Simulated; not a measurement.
Mo (bcc (W type), space group No. 229) at seven volumes, plane-wave PAW PBEsol, scaled uniformly. One row is withheld.

```tsv
V (Å³/atom)	P (GPa)
13.945	32.48
14.405	19.89
14.864	9.15
15.324	0.00
15.784	-7.80
16.244	-14.44
16.703	?
```

Q: Fit the shown pressures and predict the withheld one.

A: P = (3/2)B₀(x^(7/2) − x^(5/2))[1 + (3/4)(B′ − 4)(x − 1)] with x = (V₀/V)^(2/3). Least squares on the six rows gives V₀ = 15.324 Å³/atom, B₀ = 281 GPa, B′ = 4.30. At V = 16.703, x = 0.9442 and P = -20.13 GPa. The run itself gave -20.11 GPa.

Space group Im-3m (bcc (W type)). The PBEsol relaxation kept the symmetry of its start. The run is not spin-polarised.

Potentials: the earlier of the program's two PAW sets. The files were generated under PBE; for other functionals the program regenerates the frozen cores, and for LDA and PBEsol the local potential too.
